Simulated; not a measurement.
TiS$_{2}$:
Space group P-3m1 (No. 164); a = 3.351 Å, b = 3.351 Å, c = 5.637 Å, α = 90.00°, β = 90.00°, γ = 120.00°

| atom | site | symmetry | x | y | z |
|---|---|---|---|---|---|
| Ti | 1a | -3m. | 0.0000 | 0.0000 | 0.0000 |
| S | 2d | 3m. | 0.6667 | 0.3333 | 0.2527 |

Relaxed with PBEsol.

Task: Which orbitals make up the states near the Fermi level at the PBEsol level (PAW)?

Result: Within 0.5 eV of the Fermi level: Ti 3d 57 %, S 3p 38 %. Projections are on Löwdin-orthogonalised atomic valence shells; empty p or d shells of many metals are not among them.

Task: Tabulate the density of states.

Result: States/eV per cell of 3 atoms, in 0.25 eV bins, energy from the Fermi level.

```csv
E (eV),total,S 3p,Ti 3d,S 3s
-7.85,0.00,0.00,0.00,0.00
-7.60,0.00,0.00,0.00,0.00
-7.35,0.00,0.00,0.00,0.00
-7.10,0.00,0.00,0.00,0.00
-6.85,0.00,0.00,0.00,0.00
-6.60,0.00,0.00,0.00,0.00
-6.35,0.00,0.00,0.00,0.00
-6.10,0.00,0.00,0.00,0.00
-5.85,0.00,0.00,0.00,0.00
-5.60,0.12,0.09,0.02,0.00
-5.35,1.07,0.76,0.19,0.02
-5.10,1.33,0.96,0.23,0.03
-4.85,1.91,1.40,0.34,0.04
-4.60,3.89,3.05,0.61,0.06
-4.35,2.50,1.94,0.41,0.05
-4.10,1.87,1.42,0.30,0.06
-3.85,1.38,1.02,0.22,0.07
-3.60,1.93,1.33,0.39,0.10
-3.35,2.01,1.42,0.46,0.05
-3.10,2.92,2.08,0.69,0.05
-2.85,5.32,3.55,1.56,0.09
-2.60,5.06,3.14,1.76,0.08
-2.35,2.63,1.91,0.56,0.09
-2.10,2.26,1.74,0.39,0.07
-1.85,2.34,1.84,0.37,0.06
-1.60,2.63,2.15,0.36,0.05
-1.35,2.72,2.25,0.37,0.04
-1.10,1.53,1.21,0.27,0.02
-0.85,0.99,0.77,0.19,0.01
-0.60,0.72,0.56,0.14,0.01
-0.35,0.49,0.39,0.09,0.00
-0.10,0.42,0.29,0.12,0.00
0.15,0.77,0.18,0.55,0.01
0.40,1.45,0.29,1.08,0.03
0.65,2.73,0.46,2.15,0.03
0.90,2.18,0.39,1.72,0.02
1.15,1.45,0.31,1.11,0.00
1.40,2.11,0.59,1.47,0.01
1.65,5.63,0.89,4.65,0.02
1.90,4.35,0.65,3.58,0.02
2.15,3.24,0.56,2.59,0.01
2.40,0.01,0.00,0.01,0.00
2.65,0.00,0.00,0.00,0.00
2.90,0.63,0.17,0.39,0.03
3.15,3.05,0.95,1.80,0.12
3.40,3.76,1.38,2.07,0.09
3.65,2.98,1.16,1.60,0.08
3.90,2.69,0.94,1.47,0.12
4.15,2.01,0.65,1.12,0.12
4.40,0.76,0.24,0.42,0.05
4.65,0.10,0.03,0.06,0.01
```

Symmetry was held in the PBEsol relaxation. The workflow began spin-polarised and lost its moments. A crystal of weakly bound layers computed without a dispersion correction: the cell and the soft elastic constants depend strongly on that.

Potentials: the earlier of the program's two PAW sets. The files were generated under PBE; for other functionals the program regenerates the frozen cores, and for LDA and PBEsol the local potential too.
